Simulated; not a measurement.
FeSi (CsCl type, space group No. 221), DFT-PBE with PAW potentials, all energies at zero smearing, with the estimated change up to a 700 eV cutoff added, with one set of potentials and settings (totals compare only within such a set). Cell of 2 atoms (1 Fe, 1 Si): -5117.267 eV.

```json
[
 {"element": "Fe", "reference phase": "Im-3m, 1 atoms in the cell, spin-polarised", "E (eV/atom)": "-4480.4888"},
 {"element": "Si", "reference phase": "Fd-3m, 2 atoms in the cell", "E (eV/atom)": "-635.8096"}
]
```

Formation energy per atom, worked out: (-5117.267 − 1×(-4480.4888) − 1×(-635.8096))/2 = -0.484 eV/atom (-47 kJ per mol of atoms), at 0 K, without zero-point energy or fitted corrections.

Space group Pm-3m (CsCl type). The cell is a constructed one: a structure type filled with these elements; neither database checked (COD, Materials Project) lists it. COD files the formula under space group No. 198, so this cell is another polymorph or a model. Its standing as an ambient phase is unchecked. The cell was relaxed with PBE under the symmetry of its start; whether a distortion lowers the energy is not shown. The workflow began spin-polarised and lost its moments. The cell computed holds one magnetic atom, so no antiferromagnetic order was within reach. The references are the lowest solids computed at this level, not always the standard phases.

Potentials: the later of the program's two PAW sets.
